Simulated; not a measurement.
How far is this Al5Cu from the hull?

The calculation used an electronic-structure code, DFT PBE, scalar-relativistic, plane waves, PAW. All cells share a 420 eV cutoff and Γ-centred k meshes spaced at most about 0.3 Å⁻¹ (about 0.25 or finer for metals, 2π included). No spin polarisation.

Formation energies are uncorrected and refer to the elements' standard structures at the same level.

All energies are static (0 K, no zero-point motion).

The competitors are the elements and 6 reference phases of this chemical system (from databases or known types: Al2Cu, Al3Cu, Al3Cu2, Al4Cu9, AlCu, AlCu3), relaxed at the same level; other known phases may be missing.

The candidate was reached from: Al and Cu ordered on fcc sites.

```
CELL_PARAMETERS angstrom
2.84460 0.00000 0.00000
-1.42230 2.46349 0.00000
0.00000 0.00000 13.36569
ATOMIC_POSITIONS crystal
Al 0.00000 0.00000 0.00000
Al 0.33333 0.66667 0.82515
Al 0.66667 0.33333 0.65079
Al 0.33333 0.66667 0.34921
Al 0.66667 0.33333 0.17485
Cu 0.00000 0.00000 0.50000
```

Problem. Where does it stand against these competitors?

Solution. Not stable. Its formation energy is -0.035 eV/atom. The lowest competing mixture at this composition is this:

```tsv
phase	space group	source	share of atoms	ΔE_f (eV/atom)
Al	-	element	0.5000	0.000
Al2Cu	Fm-3m (No. 225)	Materials Project	0.5000	-0.185
```

The mixture lies at -0.092 eV/atom, and the candidate lies 57 meV/atom above it (58 meV/atom from unrounded values). The candidate matches no cell in the subsets of the Crystallography Open Database and the Materials Project at hand. It is metastable at best. Checks: no imaginary mode on a 3×3×1 q mesh.
